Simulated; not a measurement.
# Ca₂Ga₂SiH₂O₈ — ¹⁷O NMR of the central transition

Cell: a Materials Project structure (computed, not necessarily an observed phase), atoms as given.

Space group I-4 (No. 82); a = 9.0442, c = 9.0204 Å.

```
site  Wyckoff  site symmetry       x       y       z
  Ca       8g              1  0.8633  0.1415  0.8578
  Ga       8g              1  0.2554  0.0020  0.5006
 Si9       2d           -4..  0.5000  0.0000  0.2500
Si10       2c           -4..  0.0000  0.5000  0.2500
   H       8g              1  0.3239  0.6882  0.6614
 O15       8g              1  0.1505  0.8514  0.5897
 O16       8g              1  0.5846  0.8747  0.1471
 O17       8g              1  0.6114  0.3845  0.6158
 O26       8g              1  0.9123  0.3767  0.3529
```

One atom of each set is listed; the run and its k-mesh use a cell of 30 atoms with edges of 7.83, 7.83, 7.83 Å.

Computed with an electronic-structure code: DFT, r2SCAN, plane waves and PAW, scalar-relativistic, 500 eV cutoff, Γ-centred 4×4×4 k-points, Fermi–Dirac smearing 0.02 eV.

¹⁷O has I = 5/2 and Q = -25.58 mb (Pyykkö 2018); at 9.4 T its Larmor frequency is ν₀ = 54.3 MHz. Only the quadrupole interaction is simulated: positions count from each site's isotropic chemical shift, and J coupling is left out, as are shift anisotropy and dipolar coupling, which fast spinning averages.

Question: Simulate the second-order pattern (fast magic-angle spinning, Gaussian broadening 0.3 kHz) of site O16 (1 Si at 1.65 Å, 1 Ga at 1.89 Å, angle 127°; also 1 Ca at 2.48 Å).

Answer: The calculation gives C_Q = -4.57 MHz and η = 0.72, so ν_Q = 0.686 MHz and the centre of gravity lies at -49.9 ppm (-2.71 kHz).

offset (kHz), height and a bar:
```
   -6.613          0 
   -6.390          2 #
   -6.166          7 ##
   -5.943          9 ###
   -5.719         10 ###
   -5.496         16 #####
   -5.272         22 #######
   -5.049         24 #######
   -4.825         25 #######
   -4.602         27 ########
   -4.378         28 ########
   -4.155         31 #########
   -3.931         34 ##########
   -3.708         40 ############
   -3.484         70 #####################
   -3.261        100 ##############################
   -3.037         86 ##########################
   -2.814         80 ########################
   -2.590         87 ##########################
   -2.367         87 ##########################
   -2.143         70 #####################
   -1.920         58 #################
   -1.696         52 ###############
   -1.472         47 ##############
   -1.249         43 #############
   -1.025         40 ############
   -0.802         38 ###########
   -0.578         36 ###########
   -0.355         33 ##########
   -0.131         22 #######
    0.092          4 #
    0.316          0
```

At O16 V_zz runs parallel to the line that joins its two neighbours (within 1°).

At this cell the principal stresses reach 5 GPa in size with r2SCAN, which can matter for small gradients. The largest force is 0.5 eV/Å, so the atoms aren't at the calculated equilibrium and relaxing them would move these values.

The run took 3.1 min of wall time (3.1 min of CPU time) and 1.6 GiB at its peak, on 1 thread of Arm Neoverse V2 (aarch64; 8 cores open to the job, memory cap 3.0 GiB, no GPU), a shared host with a load of 0.3 a core.
